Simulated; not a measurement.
Relaxed FeS$_{2}$ (marcasite type, space group Pnnm):

```
FeS2
1.0
    4.36746     0.00000     0.00000
    0.00000     5.33315     0.00000
    0.00000     0.00000     3.34448
Fe S
2 4
Cartesian
  2.18373   2.66658   1.67224
  0.00000   0.00000   0.00000
  3.08860   4.66331   1.67224
  0.90487   3.33642   0.00000
  3.46259   1.99673   0.00000
  1.27886   0.66984   1.67224
```

Computed with PBEsol (plane waves to 420 eV, PAW, scalar-relativistic). k mesh 6×5×8 (Γ-centred), Fermi-Dirac smearing 0.05 eV. As the smearing reaches across the gap at some points, energies and forces of such displacements shift with the k mesh and the smearing. FeS2 is run without spin polarisation. FeS2 was relaxed with its symmetry unable to fall. Relaxed FeS2 has the space group of a phase filed in the COD or a table of measured cells, and wasn't matched to it further. The PAW data are the program's earlier set.

One atom of the cell was then moved (with its periodic images), all else fixed, and the forces (eV/Å) came out as:

```
atom      Fx      Fy      Fz
----  ------  ------  ------
Fe1    2.106  -0.593   3.514
Fe2    0.337   0.591   0.674
S3     0.940   0.349   0.641
S4    -3.640  -1.285  -5.409
S5     0.513  -0.065  -0.029
S6    -0.255   1.003   0.609
```

### Question
Which atom was moved, and by which vector (Å)?

### Answer
S4, by (0.25, 0.25, 0.36), 0.51 Å in all.

(A displaced cell: forces are minus the slopes of the energy, force constants its curvatures, and phonons follow from these.)
